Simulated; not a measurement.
Input deck for the program, then the block of the output on the nuclei.

The cell is a computed structure from the Materials Project (it need not be an observed phase).

```yaml
crystal:
  lattice:
    - [4.8289138211, 2.7879746945, 3.7030740779]
    - [-4.8289138211, 2.7879746945, 3.7030740779]
    - [0.0, -5.575949389, 3.7030740779]
  atoms:
    - { symbol: Mn, position: [0.0, 0.0, 0.0], spin: 4.0 }
    - { symbol: Mo, position: [0.547957, 0.417891, 0.225163] }
    - { symbol: Mo, position: [0.452043, 0.582109, 0.774837] }
    - { symbol: Mo, position: [0.225163, 0.547957, 0.417891] }
    - { symbol: Mo, position: [0.774837, 0.452043, 0.582109] }
    - { symbol: Mo, position: [0.417891, 0.225163, 0.547957] }
    - { symbol: Mo, position: [0.582109, 0.774837, 0.452043] }
    - { symbol: Se, position: [0.36652, 0.748518, 0.127939] }
    - { symbol: Se, position: [0.63348, 0.251482, 0.872061] }
    - { symbol: Se, position: [0.214008, 0.214008, 0.214008] }
    - { symbol: Se, position: [0.785992, 0.785992, 0.785992] }
    - { symbol: Se, position: [0.748518, 0.127939, 0.36652] }
    - { symbol: Se, position: [0.251482, 0.872061, 0.63348] }
    - { symbol: Se, position: [0.127939, 0.36652, 0.748518] }
    - { symbol: Se, position: [0.872061, 0.63348, 0.251482] }
magnetization:
  spin_polarized: true
kpoints:
  mp_grid: { grid: [5, 5, 5] }
scf:
  occupations: { method: fermi_dirac, width: 0.05 }
hamiltonian:
  xc: pbe
  pseudopotentials: { kind: paw }
output:
  forces: true
  stress: true
  populations: true
  efg:
    quadrupole_moments_barn: { Mn: 0.33, Mo: -0.022 }
    contact_densities: true
```

```sh
dft run input.yaml --threads 1 --pin off --max-ram 3072MiB --backend cpu --events-out ev --progress --plain --runs-dir out
```

Of the output, the block on the nuclei alone is shown; the set-up, the SCF iterations, energies, forces and stress are cut. One atom of each set with nearly equal values is shown.

```
--- PAW observables at the nuclei: V_zz in 10²¹ V/m², potentials from the cell's mean, atoms counted from 1 ---
  atom   1  Mn V_zz =   -11.032503   η = 0.0000   by run symmetry: allowed   C_q = -88.0324 MHz
            electrostatic potential = -3031.870209 V   contact ρ = 87785.731817 e/Å³   contact ρ_s (e/Å³): all electrons +0.654366, valence +9.082353
  atom   2  Mo V_zz =    +3.207093   η = 0.6847   by run symmetry: allowed   C_q = -1.7060 MHz
            electrostatic potential = -6353.627881 V   contact ρ = 595251.772013 e/Å³   contact ρ_s (e/Å³): all electrons +0.236564, valence +0.224973
  atom   8  Se V_zz =    -9.400224   η = 0.2957   by run symmetry: allowed
            electrostatic potential = -4714.552438 V   contact ρ = 262881.750401 e/Å³   contact ρ_s (e/Å³): all electrons +0.990998, valence +0.980655
  atom  10  Se V_zz =    +5.353569   η = 0.0000   by run symmetry: allowed
            electrostatic potential = -4714.575107 V   contact ρ = 262874.873797 e/Å³   contact ρ_s (e/Å³): all electrons +0.394831, valence +0.414531
```

The run took 6.4 min of wall time (6.5 min of CPU time) and 1.6 GiB at its peak, on 1 thread of Intel Xeon Processor @ 2.50GHz (Skylake/Cascade Lake) (x86_64; 62 cores open to the job, memory cap 3.0 GiB, no GPU), a shared host with a load of 0.9 a core.

The largest force is 0.9 eV/Å, so the atoms aren't at the calculated equilibrium and relaxing them would move these values. With no gap above 0.1 eV, as in a metal, the gradients can converge slowly in k. Without spin–orbit coupling (the program notes it for Mo) the gradients can shift by some per cent, and by up to a factor of two, as the program warns. Semilocal functionals can leave a metal where correlation in the d or f shell opens a gap in the real compound, and that would change the values at and beside Mn and Mo. All moments are parallel here, as the start or the cell imposes; many such compounds order antiparallel, where fields and spin densities carried over to other atoms largely cancel. The magnetic order is the one that the run reached from its start moments, not necessarily the measured one.
